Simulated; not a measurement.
AlV$_{2}$C in space group P6_3/mmc (No. 194; Al on 2d, V on 4f, C on 2a) is relaxed with the unnamed program at the r²SCAN level (PAW). What lattice parameters of the conventional cell result?

a = 2.887 Å, c = 13.112 Å.

Give the free coordinates with the occupied sites.

In one choice of origin and axes:

```tsv
atom	site	symmetry	x	y	z
Al	2d	-6m2	0.6667	0.3333	0.2500
V	4f	3m.	0.3333	0.6667	0.0855
C	2a	-3m.	0.0000	0.0000	0.0000
```

Is it a metal or does it have a gap at this level?

No gap at this level.

The r²SCAN relaxation kept the symmetry of its start. The workflow began spin-polarised and lost its moments.

Potentials: the later of the program's two PAW sets.
